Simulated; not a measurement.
## C: computed property card

C:
```cif
data_C8
_chemical_formula_sum 'C8'
_space_group_name_H-M_alt 'P 1'
_space_group_IT_number 1
_cell_length_a 5.29594
_cell_length_b 5.29594
_cell_length_c 5.29594
_cell_angle_alpha 60.000
_cell_angle_beta 60.000
_cell_angle_gamma 60.000
loop_
_space_group_symop_operation_xyz
  'x, y, z'
loop_
_atom_site_label
_atom_site_type_symbol
_atom_site_fract_x
_atom_site_fract_y
_atom_site_fract_z
_atom_site_occupancy
C1 C 0.57055 0.28836 0.57055 1
C2 C 0.96164 0.67945 0.67945 1
C3 C 0.57055 0.57055 0.28836 1
C4 C 0.67945 0.96164 0.67945 1
C5 C 0.57055 0.57055 0.57055 1
C6 C 0.67945 0.67945 0.67945 1
C7 C 0.28836 0.57055 0.57055 1
C8 C 0.67945 0.67945 0.96164 1
```

Space group Fd-3m (No. 227); conventional cell a = b = c = 7.4896 Å, α = β = γ = 90.00°.

Method: PBEsol in a plane-wave PAW code. The cell and atoms are relaxed at this level. Other levels are named where they apply.

Cell and energy:

```
Property              Value
---------------  ----------
Volume per atom    13.13 Å³
Density          1.52 g/cm³
```

Electronic structure:

```
Property                                                                                              Value
------------------------------------------------  ---------------------------------------------------------
Band gap                                                                                   2.25 eV (direct)
Valence-band maximum                                                                                   at Γ
Conduction-band minimum                                                                                at Γ
Electron effective mass, band 1 of 3 at the edge    0.98 along [100], 0.98 along [110], 27 along [111] (mₑ)
Electron effective mass, band 2 of 3 at the edge  0.98 along [100], 0.59 along [110], 0.23 along [111] (mₑ)
Electron effective mass, band 3 of 3 at the edge  0.15 along [100], 0.17 along [110], 0.23 along [111] (mₑ)
Hole effective mass, band 1 of 2 at the edge      0.50 along [100], 0.33 along [110], 0.25 along [111] (mₑ)
Hole effective mass, band 2 of 2 at the edge      0.17 along [100], 0.20 along [110], 0.25 along [111] (mₑ)
HSE06 gap on the PBEsol cell                                                                        3.20 eV
```

Mechanics:

```
Item                                                                           Value
--------------------------------------------  --------------------------------------
Bulk modulus (Birch–Murnaghan fit)                                           163 GPa
Pressure derivative B′                                                           3.8
Elastic constants (relaxed ions, GPa)               C11 = 198, C12 = 146, C44 = 69.5
Mechanical stability                          stable (all eigenvalues of C positive)
Hill bulk and shear moduli                                          164 and 46.9 GPa
Young's modulus                                                              128 GPa
Poisson's ratio                                                                 0.37
Debye temperature from the elastic constants                                   790 K
```

Dielectric response:

```
Item                                      Result
----------------------------------------  ------
Electronic dielectric constant ε∞ (DFPT)    4.34
```

Phonons:

```
Item                                                   Result
-------------------------------  ----------------------------
Highest zone-centre frequency                       1818 cm⁻¹
Zone-centre stability                  no imaginary mode at Γ
Dynamical stability on the path  stable (no imaginary branch)
Zero-point energy                              149.9 meV/atom
Vibrational entropy at 300 K           7.5 J/(K·mol of atoms)
```

The start of the workflow was typed in or built on a structure type. Its sites differ from those of the usual phase in this space group: another stacking or structure type. The PBEsol relaxation kept the symmetry of its start.

Potentials: the earlier of the program's two PAW sets. The files were generated under PBE; for other functionals the program regenerates the frozen cores, and for LDA and PBEsol the local potential too.
